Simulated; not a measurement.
In PBE (plane waves, PAW), TaRu in the CsCl type structure (Pm-3m) relaxes to a = 3.173 Å. Its formation energy from the elements is -0.27 eV/atom, with no fitted shifts.

Electronic character: metallic (no gap).

The bulk modulus is 250 GPa.

The workflow started from an entry of the Crystallography Open Database (COD), which files this formula under 2 space groups. Its standing as an ambient phase is unchecked. The cell was relaxed with PBE under the symmetry of its start; its stability against distortions is not shown here. The run is not spin-polarised. The references are the lowest solids computed at this level, not always the standard phases. Scalar-relativistic: spin–orbit coupling is off unless named, which matters more the heavier the elements.

Potentials: the later of the program's two PAW sets.
